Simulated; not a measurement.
BaHCl in space group P4/nmm (No. 129; Ba on 2c, H on 2a, Cl on 2c) at seven volumes, the unnamed program at the r²SCAN level (PAW), shape and atoms relaxed at each. One row is withheld.

```json
[
 {"V (Å³/atom)": "21.250", "P (GPa)": "?", "gap on the k-mesh (eV)": "?"},
 {"V (Å³/atom)": "21.951", "P (GPa)": "2.51", "gap on the k-mesh (eV)": "3.57"},
 {"V (Å³/atom)": "22.651", "P (GPa)": "1.15", "gap on the k-mesh (eV)": "3.68"},
 {"V (Å³/atom)": "23.352", "P (GPa)": "0.00", "gap on the k-mesh (eV)": "3.79"},
 {"V (Å³/atom)": "24.052", "P (GPa)": "-0.99", "gap on the k-mesh (eV)": "3.89"},
 {"V (Å³/atom)": "24.753", "P (GPa)": "-1.84", "gap on the k-mesh (eV)": "3.96"},
 {"V (Å³/atom)": "25.453", "P (GPa)": "-2.55", "gap on the k-mesh (eV)": "4.04"}
]
```

**Question.** Fit the shown pressures and predict the withheld one.

**Answer.** Third-order Birch–Murnaghan: P = (3/2)B₀(x^(7/2) − x^(5/2))[1 + (3/4)(B′ − 4)(x − 1)] with x = (V₀/V)^(2/3). Least squares on the six rows gives V₀ = 23.349 Å³/atom, B₀ = 35.60 GPa, B′ = 4.29. At V = 21.250, x = 1.0648 and P = 4.11 GPa. The run itself gave 4.08 GPa.

**Question.** Do the same for the gap.

**Answer.** A parabola in y = ln(V/V₀) gives E_g = 3.79 + (3.3)y + (-5)y² eV; at y = -0.0942 that is 3.44 eV. The run gave 3.44 eV.

The workflow started from a Materials Project entry (that database holds measured and hypothetical structures alike); the Crystallography Open Database files this formula in space group No. 129, but the cells were not matched. Its standing as an ambient phase is unchecked. Symmetry was held in the r²SCAN relaxation; whether a distortion lowers the energy is not shown. Spin–orbit coupling is left out wherever it is not named.

Potentials: the later of the program's two PAW sets.
